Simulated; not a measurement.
Input:

Input:
```yaml
crystal:
  lattice:
    - [4.2731037863, 0.0, 0.0]
    - [-2.1365518932, 3.700616432, 0.0]
    - [0.0, 0.0, 10.3416073748]
  atoms:
    - { symbol: La, position: [0.3333333333, 0.6666666667, 0.8416135698] }
    - { symbol: La, position: [0.6666666667, 0.3333333333, 0.1583864302] }
    - { symbol: P, position: [0.0, 0.0, 0.0] }
    - { symbol: Br, position: [0.6666666667, 0.3333333333, 0.6609428796] }
    - { symbol: Br, position: [0.3333333333, 0.6666666667, 0.3390571204] }
kpoints:
  mp_grid: { grid: [11, 11, 4] }
hamiltonian:
  xc: r2scan
  pseudopotentials: { kind: paw }
scf:
  occupations: { method: gaussian, width: 0.05 }
relax:
  f_tol: 0.01
  max_steps: 60
  cell: { stress_tol: 0.008 }
output: { eigenvalues: true }
```

Output (shortened):

```
Pseudopotential: La, paw, valence charge 11
Pseudopotential: P, paw, valence charge 5
Pseudopotential: Br, paw, valence charge 7
Functional definition: r2SCAN
Crystal: 5 atoms, lattice volume = 163.533 Å³
Basis set: ecut = 500 eV, 4171 PW (Γ), exchange–correlation on 128×128×320 points (64 copies of the dense FFT grid, shifted against one another)
Bands: 26, of which v1, the nominal top of the filled ones, is band 21 counted from 1 (20 counted from 0)
Symmetry: 12 space group operations
Space group: P-3m1 (ITA 164), of the structure as read, at distance tolerance 5.5e-5 Å
k-points: 58 of 484
SCF 1 converged in 8 iterations: F = -18884.676085 eV  dr2 = 1.29e-8
relax step   1: F+E_penalty+E_count = -18884.67608464 eV  Δ(F+E_penalty+E_count) = +0.000e0 eV  max|allowed force component| = 4.689e-4 eV/Å  Δτ_max = 0.0000 Å  P = +0.024 GPa  Ω = 163.533 Å³  (8 SCF iters, dr2 threshold 1.00e-7 eV, accepted)
Crystal: 5 atoms, lattice volume = 163.752 Å³
SCF 2 converged in 6 iterations: F = -18884.676054 eV  dr2 = 1.09e-9
relax step   2: F+E_penalty+E_count = -18884.67605370 eV  Δ(F+E_penalty+E_count) = +3.094e-5 eV  max|allowed force component| = 2.171e-3 eV/Å  Δτ_max = 0.0029 Å  P = -0.005 GPa  Ω = 163.752 Å³  energy of the carried Pulay correction = -3.399e-5 eV  (6 SCF …
Crystal: 5 atoms, lattice volume = 163.710 Å³
SCF 3 converged in 7 iterations: F = -18884.676042 eV  dr2 = 4.78e-11
relax step   3: F+E_penalty+E_count = -18884.67604248 eV  Δ(F+E_penalty+E_count) = +1.122e-5 eV  max|allowed force component| = 1.476e-2 eV/Å  Δτ_max = 0.0025 Å  P = -0.033 GPa  Ω = 163.710 Å³  energy of the carried Pulay correction = -2.739e-5 eV  (7 SCF …
Crystal: 5 atoms, lattice volume = 163.682 Å³
SCF 4 converged in 9 iterations: F = -18884.676072 eV  dr2 = 1.53e-13
relax step   4: F+E_penalty+E_count = -18884.67607178 eV  Δ(F+E_penalty+E_count) = -1.808e-5 eV  max|allowed force component| = 2.253e-4 eV/Å  Δτ_max = 0.0012 Å  P =  0.000 GPa  Ω = 163.682 Å³  energy of the carried Pulay correction = -2.306e-5 eV  (9 SCF iters, accepted)
Crystal: 5 atoms, lattice volume = 163.682 Å³
SCF 5 converged in 5 iterations: F = -18884.676092 eV  dr2 = 6.95e-13
relax step   5: F+E_penalty+E_count = -18884.67609199 eV  Δ(F+E_penalty+E_count) = -2.021e-5 eV  max|allowed force component| = 2.233e-4 eV/Å  Δτ_max = 0.0000 Å  P =  0.000 GPa  Ω = 163.682 Å³  stress off target by 2.46e-3 GPa  SCF on the basis re-selected at …
SCF converged after 5 iterations
Stability not checked: this state was not tested for a lower state beside it, because too few of the mixer's solves of this state at the end of the SCF gave a …
Free energy (F): -18884.676092 eV
Harris-Foulkes:  -18884.676092 eV  (|F-HF|=3.64e-12)
Internal energy: -18884.672913 eV  (E = F + TS)
E sigma→0 (E₀):  -18884.674502 eV
Entropy (-TS):   -0.003179 eV (-0.636 meV/atom)
Fermi energy:    7.658818 eV
--- Per-component energies (eV) ---
  E_band       = -198.108381
  E_kinetic    = 721.289972
  E_local      = -1692.499549  (includes V_loc(G=0)·N_el)
  E_nonlocal   = 361.752807
  E_hartree    = 576.223915
  E_xc         = -825.587069
  E_vxc        = -616.074711  (∫ρ·V_xc dr)
  E_paw        = -15992.000090  (= ΣΔE_a)
  E_vpaw       = -155.567312  (= ΣTr[D̂ρ^β])
  E_aug_tail   = 0.000001  (compensation charges beyond the density's cutoff)
  E_vtau       = 30.542573  (kinetic-family band-sum trace: ∫τ·v_τ [+ j·A + Jᵃ·Aᵃ] dr)
  E_ewald      = -2033.582696
  E_core_change = -0.270205  (= ΣΔE_core)
  E_smearing   = -0.003179  (= −TS)
  E_closure    =  0.000000  (closes the sum)
  Σ components = -18884.676092   (vs F -18884.676092, Δ=0.00e0)
--- Forces (eV/Å), atoms counted from 1 ---
  atom   1  La     0.00000000     0.00000000     0.00009572
  atom   2  La     0.00000000     0.00000000    -0.00009572
  atom   3  P      0.00000000     0.00000000     0.00000000
  atom   4  Br     0.00000000     0.00000000    -0.00022331
  atom   5  Br     0.00000000     0.00000000     0.00022331
  max |Σ_I F_I| component: 9.25e-18 eV/Å
--- Stress (GPa, compression-positive) ---
       -0.001433       0.000000       0.000000
        0.000000      -0.001433       0.000000
        0.000000       0.000000       0.002460
  P = ⅓ Tr σ = -0.0001 GPa (-0.001 kbar)
--- Band table (eV; the first three rows and the last of 58) ---
  k-point 0: bands = ["-26.7946", "-26.7550", "-10.7310", "-10.3991", "-9.9417", "-9.9417", "-9.9028", "-9.9028", "-8.9168", "-8.6593", "-2.5515", "2.5092", "2.6942", "3.2542", "3.2542", "3.2916", "3.2916", "4.8484", "5.2135", "5.2135", "8.4202", "8.4611", …
  k-point 1: bands = ["-26.7946", "-26.7550", "-10.7225", "-10.4128", "-9.9417", "-9.9417", "-9.9028", "-9.9028", "-8.8814", "-8.6899", "-2.5495", "2.2825", "3.0141", "3.2069", "3.2069", "3.3437", "3.3437", "4.7134", "5.2055", "5.2055", "8.4091", "8.4666", …
  k-point 2: bands = ["-26.7946", "-26.7550", "-10.7134", "-10.4272", "-9.9417", "-9.9417", "-9.9028", "-9.9028", "-8.8261", "-8.7404", "-2.5475", "2.1739", "3.1826", "3.1826", "3.2390", "3.3729", "3.3729", "4.5569", "5.1975", "5.1975", "8.3982", "8.4720", …
  k-point 57: bands = ["-26.7394", "-26.7355", "-10.5990", "-10.5484", "-10.3569", "-10.1409", "-10.0934", "-10.0213", "-8.7418", "-8.7115", "-2.3716", "2.4582", "2.6416", "2.7289", "2.8023", "3.1815", "3.1966", "4.6859", "4.8015", "4.9786", "8.2311", …
--- Relaxed structure (4 steps of the walk, 3 accepted, 1 SCFs on fresh bases) ---
  F+E_penalty+E_count = -18884.67609199 eV   max|allowed force component| = 2.233e-4 eV/Å   (the final SCF, on the basis selected at the relaxed cell)
  cell:  # Å, volume = 163.6819 Å³
    - [4.27449167298005, 2.887684669200136e-11, 0.0]
    - [-2.137245836515033, 3.7018183770513295, 0.0]
    - [2.2393214911039417e-19, 3.878618597132808e-19, 10.344299467446579]
  atoms:
    - { symbol: La, position: [0.3333333333333333, 0.6666666666666669, 0.8416862823317822] }
    - { symbol: La, position: [0.6666666666666666, 0.3333333333333334, 0.15831371766821783] }
    - { symbol: P, position: [0.0, 0.0, 2.897817305224548e-70] }
    - { symbol: Br, position: [0.6666666666666666, 0.3333333333333334, 0.6611092134699471] }
    - { symbol: Br, position: [0.3333333333333333, 0.6666666666666669, 0.33889078653005283] }
```

Cost: very roughly 2.6 core-minutes on shared cores.

The first step of the workflow began from a Materials Project structure, measured or hypothetical; the Crystallography Open Database copy checked does not list it. Whether it is the stable phase at ambient conditions was not checked. The cell was relaxed with r²SCAN under the symmetry of its start; its stability against distortions is not shown here. A crystal of weakly bound layers computed without a dispersion correction: the cell and the soft elastic constants depend strongly on that. Scalar-relativistic: spin–orbit coupling is off unless named, which matters more the heavier the elements.

Potentials: the later of the program's two PAW sets.

The program is a plane-wave DFT code.
